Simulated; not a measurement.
Input file for the program:

Input:
```yaml
crystal:
  lattice:
    - [0.0, 2.7167955855, 2.7167955855]
    - [2.7167955855, 0.0, 2.7167955855]
    - [2.7167955855, 2.7167955855, 0.0]
  atoms:
    - { symbol: Si, position: [0.75, 0.75, 0.75] }
    - { symbol: Si, position: [0.5, 0.5, 0.5] }
kpoints:
  mp_grid: { grid: [9, 9, 9] }
hamiltonian:
  xc: pbesol
  pseudopotentials: { paw: { folder: ./paw }, kind: paw }
scf:
  occupations: { method: fixed }
dielectric: {}
```

Output (shortened):

```
Pseudopotential: Si, paw, valence charge 4
Functional definition: PBEsol
Crystal: 2 atoms, lattice volume = 40.105 Å³
Basis set: ecut = 420 eV, 749 PW (Γ), exchange–correlation on 64×64×64 points (8 copies of the dense FFT grid, shifted against one another)
Bands: 8, of which v1, the nominal top of the filled ones, is band 4 counted from 1 (3 counted from 0)
Symmetry: 48 space group operations
k-points: 75 of 729 (irreducible under 8 space group operations, time reversal used)
SCF iter   1: F=—  HF=-1243.203859 eV  |F-HF|=—  |Δ(HF+E_count)|=         —  Δρ=4.58e-2  dr2=7.48e-1  ethr=3.10e-3  ⟨swp⟩=4.7  Hψ=4398  notcnv=0  defer=119
preconditioner: auto → none
SCF iter   2: F=—  HF=-1243.015465 eV  |F-HF|=—  |Δ(HF+E_count)|=   1.88e-1  Δρ=1.97e-2  dr2=1.19e-1  ethr=3.10e-3  ⟨swp⟩=2.0  Hψ=1347  notcnv=0  defer=139
SCF iter   3: F=—  HF=-1242.986556 eV  |F-HF|=—  |Δ(HF+E_count)|=   2.89e-2  Δρ=1.48e-3  dr2=5.64e-4  ethr=1.49e-3  ⟨swp⟩=1.8  Hψ=689  notcnv=0  defer=138
SCF iter   4: F=—  HF=-1242.986823 eV  |F-HF|=—  |Δ(HF+E_count)|=   2.67e-4  Δρ=2.39e-4  dr2=1.30e-5  ethr=7.05e-6  ⟨swp⟩=2.0  Hψ=1034  notcnv=0  defer=143
SCF iter   5: F=—  HF=-1242.986823 eV  |F-HF|=—  |Δ(HF+E_count)|=   6.30e-7  Δρ=2.60e-5  dr2=2.96e-7  ethr=1.62e-7  ⟨swp⟩=2.4  Hψ=895  notcnv=0  defer=60
SCF iter   6: F=—  HF=-1242.986822 eV  |F-HF|=—  |Δ(HF+E_count)|=   1.03e-6  Δρ=3.24e-6  dr2=4.53e-9  ethr=3.69e-9  ⟨swp⟩=2.0  Hψ=898  notcnv=0  defer=32
SCF iter   7: F=-1242.986822 eV  HF=-1242.986822 eV  |F-HF|=1.59e-12  |Δ(HF+E_count)|=  4.70e-10  Δρ=1.50e-7  dr2=1.41e-11  ethr=1.25e-12  ⟨swp⟩=3.1  Hψ=3632  notcnv=0
SCF 1 converged in 7 iterations: F = -1242.986822 eV  dr2 = 1.41e-11
NSCF: frozen V_eff on 75 k-points
NSCF: frozen V_eff on 4 k-points
DFPT response loops at Γ: preconditioner auto → none (the input reference at scf.mixing.eps_inf says where Resta's filter doesn't serve); β = 0.50 …
── the response to a field inside a basis, on 10×10×10 k-points: an SCF that follows is theirs, and a resumed run solves both again ──
Crystal: 2 atoms, lattice volume = 40.105 Å³
Bands: 5, of which v1, the nominal top of the filled ones, is band 4 counted from 1 (3 counted from 0)
k-points: 110 of 1000 (irreducible under 12 space group operations)
SCF iter   1: F=—  HF=-1242.988106 eV  |F-HF|=—  |Δ(HF+E_count)|=         —  Δρ=6.01e-5  dr2=1.53e-6  ethr=1.00e-1
preconditioner: auto → none
SCF iter   2: F=—  HF=-1242.988106 eV  |F-HF|=—  |Δ(HF+E_count)|=   1.43e-7  Δρ=2.48e-5  dr2=2.10e-7  ethr=1.91e-8
SCF iter   3: F=-1242.988106 eV  HF=-1242.988106 eV  |F-HF|=2.69e-9  |Δ(HF+E_count)|=   4.21e-8  Δρ=3.11e-6  dr2=1.98e-9  ethr=2.62e-9
SCF 1 converged in 3 iterations: F = -1242.988106 eV  dr2 = 1.98e-9
DFPT response loops at Γ: mixed as the last ones told, above
SCF converged after 7 iterations
Free energy (F): -1242.986822 eV
Harris-Foulkes:  -1242.986822 eV  (|F-HF|=1.59e-12)
Internal energy: -1242.986822 eV  (E = F + TS)
E sigma→0 (E₀):  -1242.986822 eV
Fermi energy:    6.156292 eV
--- Per-component energies (eV) ---
  E_band       = 8.587976
  E_kinetic    = 80.986231
  E_local      = -48.894976  (includes V_loc(G=0)·N_el)
  E_nonlocal   = 45.840995
  E_hartree    = 14.659297
  E_xc         = -111.718281
  E_vxc        = -95.460346  (∫ρ·V_xc dr)
  E_paw        = -995.513073  (= ΣΔE_a)
  E_vpaw       = -3.202572  (= ΣTr[D̂ρ^β])
  E_aug_tail   = 0.000075  (compensation charges beyond the density's cutoff)
  E_ewald      = -228.410212
  E_core_change = 0.063121  (= ΣΔE_core)
  E_smearing   =  0.000000  (= −TS)
  E_closure    = 0.000000  (closes the sum)
  Σ components = -1242.986822   (vs F -1242.986822, Δ=0.00e0)
  [band-id]    e_kinetic+e_local+e_nonlocal+2·e_hartree+e_vxc+e_vpaw+e_augmentation_tail = 8.588001   (vs E_band 8.587976, Δ=2.51e-5)
--- Band table (eV; the first three rows and the last of 75) ---
  k-point 0: bands = ["-5.8231", "6.1563", "6.1563", "6.1563", "8.6752", "8.6752", "8.6752", "9.4489"]
  k-point 1: bands = ["-5.6614", "4.7992", "5.9159", "5.9159", "8.6412", "9.0273", "9.0273", "10.5638"]
  k-point 2: bands = ["-5.1857", "2.7135", "5.4894", "5.4894", "8.2167", "9.5535", "9.5535", "12.5164"]
  k-point 74: bands = ["-2.0985", "-0.9378", "2.0526", "2.7026", "9.9272", "10.0025", "10.7305", "12.4629"]
--- Dielectric response (ions clamped): 3 representative field directions + reference, inside a basis on a mesh of 1000 k-points (Σ response iterations 12) ---
  ε∞ (high-frequency dielectric tensor):
       13.282978     0.000000     0.000000
        0.000000    13.282978     0.000000
        0.000000     0.000000    13.282978
  Born effective charges Z* (e; rows j = field, columns β = displacement):
    site 0:
         0.00000    0.00000    0.00000
         0.00000    0.00000    0.00000
         0.00000    0.00000    0.00000
    site 1:
         0.00000    0.00000    0.00000
         0.00000    0.00000    0.00000
         0.00000    0.00000    0.00000
  Z* charge neutrality: 3.387e-4 e pre-enforcement
  solved inside a basis spanned on kpoints, on 10×10×10 k-points, its susceptibility summed on 14×14×14 …
```

Cost: roughly 30 core-seconds on shared cores.

Space group Fd-3m (diamond). Symmetry was held in the PBEsol relaxation.

Potentials: the earlier of the program's two PAW sets. The files were generated under PBE; for other functionals the program regenerates the frozen cores, and for LDA and PBEsol the local potential too.

The program is a plane-wave DFT code.
